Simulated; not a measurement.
Is this CsGaB stable against decomposition?

The calculation used an electronic-structure code, DFT PBE, scalar-relativistic, plane waves, PAW. All cells share a 420 eV cutoff and Γ-centred k meshes spaced at most about 0.3 Å⁻¹ (about 0.25 or finer for metals, 2π included). No spin polarisation.

Energies over the elements count from the elements' standard structures at the same level, with no fitted energy shifts.

All energies are static (0 K, no zero-point motion).

The competitors are the elements and 3 reference phases of this chemical system (from databases or known types: Cs8Ga11, CsGa3, CsGa7), relaxed at the same level; other known phases may be missing.

The candidate was reached from: PrNiSb type (P-6m2).

```cif
data_structure
_symmetry_space_group_name_H-M 'P-6m2'
_symmetry_Int_Tables_number 187
_cell_length_a 3.7518
_cell_length_b 3.7518
_cell_length_c 6.0404
_cell_angle_alpha 90.000
_cell_angle_beta 90.000
_cell_angle_gamma 120.000
_cell_volume 73.63
loop_
_atom_site_label
_atom_site_type_symbol
_atom_site_symmetry_multiplicity
_atom_site_Wyckoff_symbol
_atom_site_fract_x
_atom_site_fract_y
_atom_site_fract_z
_atom_site_occupancy
Cs1 Cs 1 e 0.66667 0.33333 0.00000 1
Ga1 Ga 1 d 0.33333 0.66667 0.50000 1
B1 B 1 b 0.00000 0.00000 0.50000 1
```

**Question.** Is it stable, and against what?

**Answer.** Not stable. Its formation energy is 0.516 eV/atom. The lowest competing mixture at this composition is this:

| phase | space group | source | share of atoms | ΔE_f (eV/atom) |
| --- | --- | --- | --- | --- |
| Cs | - | element | 0.0909 | -0.0025 |
| B | - | element | 0.3333 | 0.000 |
| Cs8Ga11 | R-3c (No. 167) | Materials Project | 0.5758 | -0.161 |

The lowest database cell of Cs (-0.0025) lies slightly below the reference, hence the non-zero entry.

The mixture lies at -0.093 eV/atom, and the candidate lies 0.61 eV/atom above it. The candidate matches no cell in the subsets of the Crystallography Open Database and the Materials Project at hand. A phase this far over the hull is unlikely to be made.
